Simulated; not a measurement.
## Pressure against volume: TeAs

```cif
data_structure
_symmetry_space_group_name_H-M 'Fm-3m'
_symmetry_Int_Tables_number 225
_cell_length_a 5.9353
_cell_length_b 5.9353
_cell_length_c 5.9353
_cell_angle_alpha 90.000
_cell_angle_beta 90.000
_cell_angle_gamma 90.000
_cell_volume 209.09
loop_
_atom_site_label
_atom_site_type_symbol
_atom_site_symmetry_multiplicity
_atom_site_Wyckoff_symbol
_atom_site_fract_x
_atom_site_fract_y
_atom_site_fract_z
_atom_site_occupancy
Te1 Te 4 b 0.50000 0.00000 0.00000 1
As1 As 4 a 0.00000 0.00000 0.00000 1
```

The runs use the primitive cell with vectors (0.000, 2.968, 2.968), (2.968, 0.000, 2.968), (2.968, 2.968, 0.000) Å, to which the k mesh refers.

It takes space group Fm-3m (No. 225, cubic). The conventional cell has a = 5.935 Å, b = 5.935 Å, c = 5.935 Å, α = 90.00°, β = 90.00°, γ = 90.00°. Around Te (site symmetry m-3m) lie 6 As at 2.97 Å. Around As (site symmetry m-3m) lie 6 Te at 2.97 Å.

Structure from Materials Project entry mp-10051 (possibly hypothetical), not relaxed further.

No spin–orbit coupling, which matters for the heavy atoms here.

All numbers are computed: DFT, r2SCAN, all-electron LAPW, scalar-relativistic; DFT, r2SCAN, PAW with the program's default frozen-core files, scalar-relativistic.

For LAPW: a Γ-centred 11×11×11 k mesh, Fermi–Dirac smearing of 0.05 eV, basis error target 0.25 meV/atom, no spin polarisation. PAW takes a cutoff of 500 eV at this cell (files made with PBE, cores remade for this functional). The runs share mesh, smearing and spin set-up. Plane-wave (PAW) pressures include the program's estimate of the Pulay term.

The cell above is scaled evenly, with fractional coordinates and shape held.

```json
{"V/V(cell)": "0.9405", "V (Å³/atom)": "24.581", "P, LAPW (GPa)": "3.22", "P, PAW (GPa)": "3.23", "free energy over the lowest listed, PAW (meV/atom)": "9.8"}
{"V/V(cell)": "0.9700", "V (Å³/atom)": "25.352", "P, LAPW (GPa)": "0.90", "P, PAW (GPa)": "0.91", "free energy over the lowest listed, PAW (meV/atom)": "0.0"}
{"V/V(cell)": "1.0000", "V (Å³/atom)": "26.136", "P, LAPW (GPa)": "-1.09", "P, PAW (GPa)": "-1.08", "free energy over the lowest listed, PAW (meV/atom)": "0.6"}
{"V/V(cell)": "1.0300", "V (Å³/atom)": "26.920", "P, LAPW (GPa)": "-2.78", "P, PAW (GPa)": "-2.77", "free energy over the lowest listed, PAW (meV/atom)": "10.1"}
{"V/V(cell)": "1.0600", "V (Å³/atom)": "27.705", "P, LAPW (GPa)": "?", "P, PAW (GPa)": "?", "free energy over the lowest listed, PAW (meV/atom)": "?"}
```

Task: Fill in the row V/V(cell) = 1.0600.

Result: P, LAPW (GPa) = -4.22, P, PAW (GPa) = -4.21, free energy over the lowest listed, PAW (meV/atom) = 27.3.

Task: What do Birch–Murnaghan fits to the pressures give?

Result: LAPW: V0 = 25.69 Å³/atom, B0 = 66 GPa, B0′ = 4.4; PAW: V0 = 25.69 Å³/atom, B0 = 66 GPa, B0′ = 4.4.

PAW's V0 lies 0.01 % from the all-electron value and its B0 0.0 %. Symmetry fixes shape and coordinates here, so this is the relaxed modulus.

Cost: 10 timed runs behind this (inputs of 2 atoms) needed 11 to 47 s of wall time each (median 24 s), on one thread (processor not recorded). Launch command: `dft run input.yaml --threads 1 --pin off --max-ram 2048MiB --backend cpu --events-out ev --progress --plain --runs-dir out`. The program was a development build.
